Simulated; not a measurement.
Cs2S:
```cif
data_Cs4S2
_chemical_formula_sum 'Cs4 S2'
_space_group_name_H-M_alt 'P63/mmc'
_space_group_IT_number 194
_space_group_name_Hall '-P 6c 2c'
_cell_length_a 5.72402
_cell_length_b 5.72402
_cell_length_c 7.64584
_cell_angle_alpha 90.000
_cell_angle_beta 90.000
_cell_angle_gamma 120.000
loop_
_atom_site_label
_atom_site_type_symbol
_atom_site_symmetry_multiplicity
_atom_site_Wyckoff_symbol
_atom_site_fract_x
_atom_site_fract_y
_atom_site_fract_z
_atom_site_occupancy
Cs1 Cs 2 a 0.00000 0.00000 0.00000 1
S1 S 2 c 0.33333 0.66667 0.25000 1
Cs2 Cs 2 d 0.66667 0.33333 0.25000 1
```

Relaxed at zero pressure with PBEsol in a plane-wave PAW code.

Problem. The volume is raised by 6 % and shape and atoms relax at that volume. What pressure results, and how do the axes share the change?

Solution. -0.8 GPa; a 1.1 %, b 1.1 %, c 3.8 %; the energy rises by 6 meV/atom.

Problem. The gap sampled on the k-mesh is 2.21 eV before. And after?

Solution. 2.10 eV.

Problem. Give the new structure.

Solution. 
Space group P6₃/mmc (No. 194); a = b = 5.7856 Å, c = 7.9330 Å, α = β = 90.00°, γ = 120.00°

| atom | site | symmetry | x | y | z |
|---|---|---|---|---|---|
| Cs | 2a | -3m. | 0.0000 | 0.0000 | 0.0000 |
| S | 2c | -6m2 | 0.3333 | 0.6667 | 0.2500 |
| Cs | 2d | -6m2 | 0.6667 | 0.3333 | 0.2500 |

The phase is kept; no other phase was compared at this pressure.

Space group P6_3/mmc. The workflow started from an entry of the Crystallography Open Database (COD), which files this formula under 2 space groups. Whether it is the stable phase at ambient conditions was not checked. The cell was relaxed with PBEsol under the symmetry of its start; whether a distortion lowers the energy is not shown. The volume moved by -31 % from the start of the relaxation. The volume fell by over 15 % from the filed cell, which may lack light atoms or belong to other conditions. Spin–orbit coupling is left out wherever it is not named.

Potentials: the later of the program's two PAW sets.
